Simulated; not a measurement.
ZnInNO:
```
CELL_PARAMETERS angstrom
      3.43928     0.00000     0.00000
     -1.71964     2.97850     0.00000
      0.00000     0.00000     5.39802
ATOMIC_POSITIONS crystal
  In 0.33333 0.66667 0.51024
  Zn 0.66667 0.33333 0.99672
  O  0.33333 0.66667 0.11100
  N  0.66667 0.33333 0.63204
```

Relaxed with PBEsol. The unnamed program at the PBEsol level (PAW) gives no gap.

### Question
What gap does HSE06 give on the same cell (PAW)?

### Answer
1.07 eV. The hybrid was solved on a coarser mesh and at special points; the gap given is the minimum over both. On such a mesh it can open a false gap in a semimetal.

```json
[
 {"k": "Γ", "v1 PBEsol": "0.00", "c1 PBEsol": "0.00", "v1 HSE06": "0.00", "c1 HSE06": "1.07"},
 {"k": "A", "v1 PBEsol": "-0.13", "c1 PBEsol": "2.39", "v1 HSE06": "?", "c1 HSE06": "?"},
 {"k": "K", "v1 PBEsol": "-1.89", "c1 PBEsol": "5.86", "v1 HSE06": "?", "c1 HSE06": "?"},
 {"k": "H", "v1 PBEsol": "-0.96", "c1 PBEsol": "5.19", "v1 HSE06": "-1.14", "c1 HSE06": "6.67"},
 {"k": "M", "v1 PBEsol": "-1.06", "c1 PBEsol": "4.24", "v1 HSE06": "?", "c1 HSE06": "?"},
 {"k": "L", "v1 PBEsol": "-1.22", "c1 PBEsol": "3.65", "v1 HSE06": "?", "c1 HSE06": "?"}
]
```

### Question
Top valence (v1) and lowest conduction level (c1) in eV from each method's valence maximum (which need not be a listed point): supply the withheld HSE06 values.

### Answer

- K, v1 HSE06: -2.08
- K, c1 HSE06: 7.14
- L, v1 HSE06: -1.42
- L, c1 HSE06: 4.98
- M, v1 HSE06: -1.21
- M, c1 HSE06: 5.70
- A, v1 HSE06: -0.11
- A, c1 HSE06: 3.62

Cost on shared cores: the PBEsol run (SCF on a 14×14×8 mesh, then bands and DOS) very roughly 80 core-seconds, the HSE06 run (SCF on 7×7×4, then a few points) about 2.6 core-minutes (a rough figure); the tasks are unlike.

Space group P3m1. The start of the workflow was typed in or built on a structure type; neither database checked (COD, Materials Project) lists it. Its standing as an ambient phase is unchecked. The cell was relaxed with PBEsol under the symmetry of its start; whether a distortion lowers the energy is not shown. Spin–orbit coupling is left out wherever it is not named.

Potentials: the earlier of the program's two PAW sets. The files were generated under PBE; for other functionals the program regenerates the frozen cores, and for LDA and PBEsol the local potential too.
